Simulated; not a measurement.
**Question.** Ce (fcc (Cu type), space group No. 225) is relaxed with DFT-r²SCAN with PAW potentials. What lattice parameters of the conventional cell result?

**Answer.** a = 4.662 Å.

Its a lies over 2 % below tabulated measurements, which for a 4f metal can also mean another valence state (as α- against γ-cerium).

Space group Fm-3m (fcc (Cu type)). The r²SCAN relaxation kept the symmetry of its start. The workflow began spin-polarised and lost its moments. The volume lies over 15 % below that of the usual cell of this phase: another minimum, or an error of the functional. The 4f shell is in the valence. No Hubbard U is applied. Scalar-relativistic: spin–orbit coupling is off unless named, which matters more the heavier the elements.

Potentials: the earlier of the program's two PAW sets. The files were generated under PBE; for other functionals the program regenerates the frozen cores, and for LDA and PBEsol the local potential too.
